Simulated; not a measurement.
How far is this KCdBr₂ from the hull?

Method: DFT PBE, scalar-relativistic, plane waves, PAW. All cells share a 420 eV cutoff and Γ-centred k meshes spaced at most about 0.3 Å⁻¹ (about 0.25 or finer for metals, 2π included). No spin polarisation.

The zero of energy is the elements' standard structures at the same level; no fitted shifts are applied. The references include crystalline Br.

Temperature and zero-point effects are left out. No dispersion correction is applied, so the spacing and binding between layers, chains or molecules are poorly described (CdBr2 R-3m). In KCdBr2 P-3m1 an odd number of electrons in the primitive cell allows no gap without spin; a larger cell or a magnetic state could open one. A magnetic state wasn't ruled out in cells without spin, among them KCdBr2 P-3m1. The reference form of Br is held partly by dispersion forces, which this level lacks.

The competitors are the elements and 7 reference phases of this chemical system (from databases or known types: CdBr2, K3Cd, K3Cd16, KBr, KBr3, KCd13, KCd3), relaxed at the same level; other known phases may be missing.

The candidate was reached from: K between sheets of the NiBr2 type, stage 1.

```
CELL_PARAMETERS angstrom
4.60137 0.00000 0.00000
-2.30069 3.98491 0.00000
0.00000 0.00000 7.65184
ATOMIC_POSITIONS crystal
K 0.00000 0.00000 0.50000
Cd 0.00000 0.00000 0.00000
Br 0.66667 0.33333 0.77013
Br 0.33333 0.66667 0.22987
```

The lowest competing mixture at this composition:

```tsv
phase	space group	source	share of atoms	ΔE_f (eV/atom)
Cd	-	element	0.1250	-0.0060
CdBr2	R-3m (No. 166)	Materials Project	0.3750	-0.887
KBr	Fm-3m (No. 225)	COD	0.5000	-1.769
```

The lowest database cell of Cd (-0.0060) lies slightly below the reference, hence the non-zero entry.

Question: What are the hull's energy here, the candidate's formation energy and its margin?

Answer: The hull lies at -1.218 eV/atom, the weighted sum of the last column. The candidate has -0.947 eV/atom, which is 0.27 eV/atom above it. The candidate matches no cell in the subsets of the Crystallography Open Database and the Materials Project at hand. The margin is far too high for a likely synthesis.
